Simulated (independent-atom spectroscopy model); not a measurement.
Calculated: specular X-ray reflectivity by Parratt recursion with Névot-Croce roughness and Henke factors; no beam divergence or background; θ is the grazing angle of incidence, not 2θ. Photon energy 8047.8 eV (λ = 1.5406 Å).

**Question.** A film of InP lies on Si (density 2.33 g/cm³, roughness 0.7 nm). What thickness, density and surface roughness give this curve?

(θ (°), log₁₀ R): (0.100, -0.03), (0.150, -0.04), (0.200, -0.07), (0.250, -0.15), (0.300, -0.40), (0.350, -1.23), (0.400, -1.58), (0.450, -1.53), (0.500, -1.96), (0.550, -2.59), (0.600, -2.37), (0.650, -2.33), (0.700, -2.66), (0.750, -3.20), (0.800, -3.06), (0.850, -2.92), (0.900, -3.10), (0.950, -3.56), (1.000, -3.68), (1.050, -3.46), (1.100, -3.49), (1.150, -3.80), (1.200, -4.14), (1.250, -3.99), (1.300, -3.90), (1.350, -4.05), (1.400, -4.39), (1.450, -4.49), (1.500, -4.34), (1.550, -4.36), (1.600, -4.58), (1.650, -4.84), (1.700, -4.79), (1.750, -4.72), (1.800, -4.82), (1.850, -5.06), (1.900, -5.18), (1.950, -5.12), (2.000, -5.13), (2.050, -5.28)

**Answer.** The curve was made with thickness 19 nm, density 4.49 g/cm³ and roughness 0.44 nm. In a fit the fringe spacing fixes the thickness, the fringe contrast, and the critical angle where the film's is the higher one, the density, and the decay at high angle the roughness. Three successive clear minima on this grid, from 1.45° to 1.9°, give λ/(2Δsin θ) ≈ 20 nm without a refraction correction.
